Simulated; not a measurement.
An input:

Input:
```yaml
crystal:
  lattice:
    - [-2.0199337407, 2.0199337407, 4.9811584415]
    - [2.0199337407, -2.0199337407, 4.9811584415]
    - [2.0199337407, 2.0199337407, -4.9811584415]
  atoms:
    - { symbol: La, position: [0.0, 0.0, 0.0] }
    - { symbol: Fe, position: [0.25, 0.75, 0.5] }
    - { symbol: Fe, position: [0.75, 0.25, 0.5] }
    - { symbol: Si, position: [0.6490723177, 0.6490723177, 0.0] }
    - { symbol: Si, position: [0.3509276823, 0.3509276823, 0.0] }
kpoints:
  mp_grid: { grid: [14, 14, 14] }
  band_path:
    path:
      - [[0.0, 0.0, 0.0], [0.0, 0.0, 0.5], [0.25, 0.25, 0.25], [0.0, 0.5, 0.0], [0.0, 0.0, 0.0], [0.5, 0.5, -0.5], [0.2911105743, 0.7088894257, -0.2911105743]]  # Γ-X-P-N-Γ-M-S
      - [[-0.2911105743, 0.2911105743, 0.2911105743], [0.0, 0.0, 0.0]]  # S_0-Γ
      - [[0.0, 0.0, 0.5], [-0.0822211486, 0.0822211486, 0.5]]  # X-R
      - [[0.5, 0.5, -0.0822211486], [0.5, 0.5, -0.5]]  # G-M
    npoints: 12
hamiltonian:
  xc: r2scan
  pseudopotentials: { kind: paw }
scf:
  n_extra_bands: 10
  convergence: { dr2_threshold: 0.0000000001 }
  occupations: { method: gaussian, width: 0.05 }
checkpoint: { write: metal.run }
output:
  forces: true
  stress: true
  eigenvalues: true
  cutoff_correction: 700 eV
  dos:
    e_range: [-15.0, 12.0]
    de: 0.05
    nscf_kmesh: { grid: [22, 22, 22] }
    projected: { site_lists: { cell: [Fe, La, Si] } }
```

Q: How many symmetry operations and irreducible k-points will the run report?

A: 16 operations, 244 of 2744 k-points.

Q: With a cutoff of 500 eV, how many plane waves at Γ?

A: 2083.

It took roughly 5 core-minutes on shared server cores.

Space group I4/mmm. The workflow started from a Materials Project entry (that database holds measured and hypothetical structures alike); the Crystallography Open Database copy checked does not list it. Its standing as an ambient phase is unchecked. The cell was relaxed with r²SCAN under the symmetry of its start; its stability against distortions is not shown here. No spin polarisation was allowed. Spin–orbit coupling is left out wherever it is not named.

Potentials: the later of the program's two PAW sets.

The program is a plane-wave DFT code.
